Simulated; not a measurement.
**Sb3Au under strains and displacements**

Level of theory: DFT PBE, scalar-relativistic, plane waves, PAW.

Settings: cutoff 420 eV, Γ-centred mesh 9×9×9 on the computed 4-atom cell, Gaussian smearing of 0.10 eV; no spin polarisation.

Reference cell:

```
Sb Au
1.0
    -3.04000    3.04000    3.04000
     3.04000   -3.04000    3.04000
     3.04000    3.04000   -3.04000
Sb Au
3 1
Cartesian
  3.0400 0.0000 0.0000
  0.0000 3.0400 0.0000
  0.0000 0.0000 3.0400
  0.0000 0.0000 0.0000
```

Each variant moves atoms of this cell by the vectors given, if any (Å), and then applies a symmetric strain (tensor components, Cartesian axes). The reference cell isn't relaxed at this level. Energies are per atom at zero smearing, counted from the lowest variant. Pressure is positive in compression.

1. strain (xx yy zz yz xz xy, %) 0.88 0.88 0.88 1.00 1.00 1.00
2. strain (xx yy zz yz xz xy, %) -0.75 -0.75 -0.75 4.00 4.00 4.00
3. strain (xx yy zz yz xz xy, %) 2.08 2.08 2.08 6.00 6.00 -6.00; moves: Sb1 (-0.002, 0.056, 0.038); Sb2 (-0.038, -0.002, -0.056); Sb3 (0.056, -0.038, 0.002); Au4 (-0.016, -0.016, 0.016)

Task: Order the variants by energy, lowest first.

Result: 2 (0.0 meV/atom), 1 (14.5 meV/atom), 3 (66.4 meV/atom).

Task: Order them by pressure, highest first.

Result: 2 (-1.69 GPa), 1 (-4.30 GPa), 3 (-4.92 GPa).

Spin–orbit coupling is left out, which can shift energies with elements as heavy as these.

Time and hardware: 3 timed runs behind this (PBE single point; inputs of 4 atoms) took 36 to 86 s of wall time each, on one thread (processor not recorded). Launch command: `dft run input.yaml --threads 1 --pin off --max-ram 1331MiB --backend cpu --events-out ev --progress --plain --runs-dir out`. The program was a development build.
